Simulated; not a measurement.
Crystals of one structure type (wurtzite) and one family of elements, relaxed and computed with an electronic-structure code at the HSE06 level (PAW).

| crystal | V (Å³/atom) | B₀ by P(V) fit (GPa) |
|---|---|---|
| BN | 5.83 | 404 |
| AlN | 10.37 | 212 |
| BP | 11.57 | 175 |
| BAs | 13.57 | 146 |
| AlP | 20.53 | 90.6 |
| InAs | 28.48 | ? |
| GaSb | 28.91 | 53.4 |

Task: Fit a straight line to ln B₀ against ln V and predict the withheld value.

Result: Least squares on the 6 shown rows: ln B₀ = -1.25 × ln V + (8.237), with a scatter of 3.8 %. For InAs this gives 57.4. The run itself gave 57.7, a miss of 0.5 % of that.

Built on a structure type that need not be the filed one of that space group: BP, wurtzite; BAs, wurtzite; AlP, wurtzite; InAs, wurtzite; GaSb, wurtzite. Not the usual ambient phase: BN, wurtzite; BP, wurtzite; BAs, wurtzite; AlP, wurtzite; InAs, wurtzite; GaSb, wurtzite. All cells were relaxed under the symmetry of their starts (and spin orders); stability against distortions was not tested throughout. Scalar-relativistic: spin–orbit coupling is off unless named, which matters more the heavier the elements.

Potentials: the later of the program's two PAW sets.
